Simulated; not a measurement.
# C2PtS2 structure problem

```yaml
crystal:
  lattice:
    - [7.49770, -4.33387, 0.00000]
    - [7.49770, 4.33387, 0.00000]
    - [-0.57932, 0.00000, 3.64526]
  atoms:
    - { symbol: C, position: [0.90656, 0.18595, 0.98933] }
    - { symbol: C, position: [0.18595, 0.90656, 0.98933] }
    - { symbol: C, position: [0.90608, 0.90608, 0.98510] }
    - { symbol: C, position: [0.09344, 0.81405, 0.01067] }
    - { symbol: C, position: [0.81405, 0.09344, 0.01067] }
    - { symbol: C, position: [0.09392, 0.09392, 0.01490] }
    - { symbol: S, position: [0.79014, 0.40462, 0.86213] }
    - { symbol: S, position: [0.40462, 0.79014, 0.86213] }
    - { symbol: S, position: [0.78920, 0.78920, 0.85701] }
    - { symbol: S, position: [0.20986, 0.59538, 0.13787] }
    - { symbol: S, position: [0.59538, 0.20986, 0.13787] }
    - { symbol: S, position: [0.21080, 0.21080, 0.14299] }
    - { symbol: Pt, position: [0.50000, 0.50000, 0.00000] }
    - { symbol: Pt, position: [0.50000, 0.00000, 0.00000] }
    - { symbol: Pt, position: [0.00000, 0.50000, 0.00000] }
```

Q: Compute the reciprocal basis b1, b2, b3 (a_i·b_j = 2π δ_ij).

A: rows in 1/Å:
```
 0.4190  -0.7249   0.0666
 0.4190   0.7249   0.0666
 0.0000   0.0000   1.7237
```

Zone volume 1.047 Å⁻³.

Q: How many irreducible k-points remain of a Γ-centred 5×5×9 mesh, with time reversal?

A: 69 of 225.

Relaxed structure: PBE+D3(BJ), not spin-polarised. This is a model phase: the elements were set into a structure type, and it need not exist. Analysis: spglib and pymatgen, 0.01 Å.
